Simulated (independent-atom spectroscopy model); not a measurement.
**X-ray reflectivity of In / LiNbO₃ / TiSi₂ / TiO₂ / GaN**

Model calculation of the specular X-ray reflectivity by Parratt recursion with Névot-Croce roughness and Henke factors; no beam divergence or background; θ is the grazing angle of incidence, not 2θ. Photon energy 8047.8 eV; layers from the top.

| layer | density (g/cm³) | thickness (nm) | roughness of its top (nm) |
| --- | --- | --- | --- |
| In | 6.82 | 2.95 | 0.35 |
| LiNbO₃ | 4.05 | 5.68 | 0.57 |
| TiSi₂ | 3.9 | 50.9 | 0.52 |
| TiO₂ | 4.17 | 15.8 | 0.52 |
| GaN | 6.15 | substrate | 0.71 |

```tsv
θ (°)	log₁₀ R
0.06	-0.02
0.07	-0.02
0.08	-0.02
0.09	-0.02
0.1	-0.03
0.11	-0.03
0.12	-0.03
0.13	-0.03
0.14	-0.04
0.15	-0.04
0.16	-0.05
0.17	-0.05
0.18	-0.05
0.19	-0.06
0.2	-0.06
0.21	-0.07
0.22	-0.08
0.23	-0.08
0.24	-0.09
0.25	-0.11
0.26	-0.12
0.27	-0.15
0.28	-0.23
0.29	-0.38
0.3	-0.62
0.31	-0.53
0.32	-0.85
0.33	-0.69
0.34	-0.78
0.35	-1.28
0.36	-0.90
0.37	-0.93
0.38	-1.28
0.39	-1.32
0.4	-1.09
0.41	-1.12
0.42	-1.37
0.43	-1.51
0.44	-1.33
0.45	-1.27
0.46	-1.40
0.47	-1.59
0.48	-1.57
0.49	-1.45
0.5	-1.46
0.51	-1.61
0.52	-1.73
0.53	-1.66
0.54	-1.58
0.55	-1.62
```

The reflectivity stays below one half from 0.29° on. Away from its ends the grid shows 7 minima deeper than 0.02 in log₁₀ R, and log₁₀ R is -1.6 at 0.55°.
